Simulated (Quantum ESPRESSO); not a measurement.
# Electric field gradients in CaBr2 (changed cell)

```yaml
crystal:
  lattice:
    - [6.80812, 0.00000, 0.00000]
    - [0.00000, 6.80812, 0.00000]
    - [0.00000, 0.00000, 4.37987]
  atoms:
    - { symbol: Ca, position: [0.00000, 0.00000, 0.00000] }
    - { symbol: Ca, position: [0.50000, 0.50000, 0.50000] }
    - { symbol: Br, position: [0.79813, 0.20187, 0.50000] }
    - { symbol: Br, position: [0.20187, 0.79813, 0.50000] }
    - { symbol: Br, position: [0.29813, 0.29813, 0.00000] }
    - { symbol: Br, position: [0.70187, 0.70187, 0.00000] }
```
The cell was made here from a computed Materials Project entry: Br3 and its equivalents moved by 0.04 Å along (-0.71, 0.71, 0.00), space group kept. The parent is CaBr2 in P4₂/mnm; whether this form has been observed was not checked. Stability against distortions was not tested.

Principal values are ordered |Vxx| ≤ |Vyy| ≤ |Vzz|, η = (Vxx − Vyy)/Vzz, and C_Q = eQVzz/h is given by its size. Cores are frozen. Against all-electron runs on small test molecules, this scheme's |Vzz| missed by −5 % on Br. Ca had no test against all-electron runs. Static lattice: thermal averaging is not included.

Quadrupole moments taken as inputs (sizes, barn, from the tables of PySCF and pymatgen): ⁴³Ca 0.0408, ⁷⁹Br 0.313.

### Question
What do the calculations give at each independent site (field gradients by a PBE PAW density (pw.x of a modified build of Quantum ESPRESSO, JTH datasets) with the all-electron reconstruction of Petrilli and co-workers, 20 Ha, k-mesh 4×4×5 through Γ)?

### Answer
| site | site symmetry | Vzz (10²¹ V/m²) | η_Q | ∣C_Q∣ (MHz) |
|---|---|---|---|---|
| Ca (atoms 1, 2) | mmm | 0.61 | 0.55 | 0.60 (⁴³Ca) |
| Br (atoms 3, 4, 5, 6) | m2m | -12.32 | 0.53 | 93.2 (⁷⁹Br) |
